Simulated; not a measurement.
A relaxed structure of Zr. Space group P6₃/mmc (No. 194), hcp (Mg type). Level of theory: r2SCAN (plane waves to 500 eV, PAW, scalar-relativistic).

Space group P6₃/mmc (No. 194); a = b = 3.246 Å, c = 5.151 Å, α = β = 90.00°, γ = 120.00°

```tsv
atom	site	symmetry	x	y	z
Zr	2c	-6m2	0.3333	0.6667	0.2500
```

- Volume per atom: 23.50 Å³
- Band gap: zero (metallic)
- Density of states at the Fermi level: about 0.74 states/eV/atom (0.05 eV Fermi–Dirac broadening, 16×16×9 k-mesh)
- Shortest distances: Zr–Zr 3.19 Å
- k-mesh: 16×16×9

No spin polarisation in the result.

The run could not lose the symmetry of its start.

It was reached from a disturbed copy of a Im-3m (No. 229) cell (bcc (W type)), against which it lies -0.12 eV/atom.
